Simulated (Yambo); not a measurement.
Yambo run on Ca₃PN (anti-perovskite, space group Pm-3m, No. 221). The wavefunctions come from this Quantum ESPRESSO step (LDA, PseudoDojo standard norm-conserving files, scalar-relativistic):

```
&CONTROL
  calculation = 'nscf'
  pseudo_dir = './pseudo'
  outdir = './out'
/
&SYSTEM
  ibrav = 0
  nat = 5
  ntyp = 3
  ecutwfc = 84.0
  ecutrho = 336.0
  occupations = 'fixed'
  force_symmorphic = .true.
  nbnd = 153
/
&ELECTRONS
  conv_thr = 5e-09
  diago_full_acc = .true.
  diago_thr_init = 1e-08
/
ATOMIC_SPECIES
N 14.0070 N.upf
P 30.9738 P.upf
Ca 40.0780 Ca.upf
CELL_PARAMETERS angstrom
  4.711660000000   0.000000000000   0.000000000000
  0.000000000000   4.711660000000   0.000000000000
  0.000000000000   0.000000000000   4.711660000000
ATOMIC_POSITIONS crystal
N   0.500000000000   0.500000000000   0.500000000000
P   0.000000000000   0.000000000000   0.000000000000
Ca   0.500000000000   0.000000000000   0.500000000000
Ca   0.000000000000   0.500000000000   0.500000000000
Ca   0.500000000000   0.500000000000   0.000000000000
K_POINTS automatic
4 4 4 0 0 0
```

Yambo input:

```
rim_cut
gw0
dyson
el_el_corr
HF_and_locXC
ppa
em1d
RandQpts= 1000000
RandGvec= 1 Ry
EXXRLvcs= 84 Ry
VXCRLvcs= 336 Ry
Chimod= "HARTREE"
% BndsRnXp
 1 | 152 |
%
NGsBlkXp= 7 Ry
% LongDrXp
 1.0 | 1.0 | 1.0 |
%
PPAPntXp= 27.2114 eV
% GbndRnge
 1 | 152 |
%
GTermKind= "BG"
DysSolver= "n"
ExtendOut
% QPkrange
 1 | 1 | 20 | 21 |
 6 | 6 | 20 | 21 |
%
```

k points by index: 1 = Γ, 6 = M.

Table of the .qp output:

```
#    K-point    Band    Eo [eV]    E [eV]    E-Eo [eV]    Vxc [eV]    Vnlxc [eV]    Sc|Eo [eV]    Sc|E [eV]    dSc/dw|Eo [eV]    Re(Z)    Im(Z)
#
    1    20    0.000000    -0.401947    -0.401947    -14.06659    -16.43941    1.846117    1.970874    -8.443713    0.763180    -0.001637
    1    21    0.715679    1.305788    0.590110    -10.11840    -5.324112    -4.058374    -4.204177    -6.721713    0.801910    -0.001486
    6    20    -1.292103    -1.552371    -0.260268    -15.09611    -18.45584    3.013431    3.099456    -8.988640    0.751691    -0.001813
    6    21    2.736593    3.157529    0.420935    -10.01181    -5.267727    -4.217432    -4.323151    -6.831958    0.799313    -0.001402
```
(The two width columns are left out.) Convergence of these settings isn't established.

Geometry of the Materials Project entry, not relaxed at this level.
